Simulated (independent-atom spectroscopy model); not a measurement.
X-ray reflectivity of InP / La₂O₃ / AlN / CuO / SiC

Simulated: specular X-ray reflectivity by Parratt recursion with Névot-Croce roughness and Henke factors; no beam divergence or background; θ is the grazing angle of incidence, not 2θ. Photon energy 10000 eV; layers from the top.

| layer | density (g/cm³) | thickness (nm) | roughness of its top (nm) |
| --- | --- | --- | --- |
| InP | 4.41 | 11.1 | 0.15 |
| La₂O₃ | 6.47 | 41.4 | 0.96 |
| AlN | 2.8 | 5.24 | 0.76 |
| CuO | 5.87 | 5.68 | 0.67 |
| SiC | 3.21 | substrate | 0.93 |

(θ (°), log₁₀ R): (0.060, -0.01), (0.070, -0.02), (0.080, -0.02), (0.090, -0.02), (0.100, -0.02), (0.110, -0.03), (0.120, -0.03), (0.130, -0.03), (0.140, -0.04), (0.150, -0.04), (0.160, -0.05), (0.170, -0.05), (0.180, -0.06), (0.190, -0.07), (0.200, -0.08), (0.210, -0.09), (0.220, -0.11), (0.230, -0.14), (0.240, -0.18), (0.250, -0.25), (0.260, -0.40), (0.270, -0.75), (0.280, -1.55), (0.290, -2.44), (0.300, -2.87), (0.310, -1.59), (0.320, -1.42), (0.330, -1.81), (0.340, -1.75), (0.350, -1.28), (0.360, -1.23), (0.370, -1.55), (0.380, -2.15), (0.390, -1.62), (0.400, -1.35), (0.410, -1.42), (0.420, -1.84), (0.430, -2.63), (0.440, -2.00), (0.450, -1.71), (0.460, -1.77), (0.470, -2.16), (0.480, -3.19), (0.490, -2.71), (0.500, -2.28), (0.510, -2.28), (0.520, -2.62), (0.530, -3.48), (0.540, -3.25), (0.550, -2.77)

The reflectivity stays below one half from 0.26° on. Away from its ends the grid shows 6 minima deeper than 0.02 in log₁₀ R, and log₁₀ R is -2.8 at 0.55°.
